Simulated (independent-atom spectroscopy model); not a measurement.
Calculated for a thin film: kinematic factor at the mean atomic weight, Rutherford cross section in the laboratory frame with L'Ecuyer screening, area = atoms × cross section. Energy loss, isotope splitting and nuclear resonances are left out, resolution is ideal, and atoms about as light as the ion give no peak. Conditions: 2 MeV ⁴He ions, scattering angle 120°.

Task: Which composition gives this spectrum?

| energy (keV) | relative intensity |
| --- | --- |
| 1052 | 2.8 |
| 1840 | 6.7 |
| 1887 | 100.0 |

In this model the signal per atom, relative to the largest, is 0.0116 for the peak at 1052, 0.538 for the peak at 1840, 1.00 for the peak at 1887.

A. NdPb₆F₁₅
B. Nd₂Pb₅F₁₆
C. NdPb₈F₁₉
D. NdPb₄F₁₁

Result: C. Assignments: 1052 F, 1840 Nd, 1887 Pb. Intensity over signal per atom gives F 2.8/0.0116 ≈ 240, Nd 6.7/0.538 ≈ 12, Pb 100.0/1.00 ≈ 100, in the ratio 19 : 1 : 8.
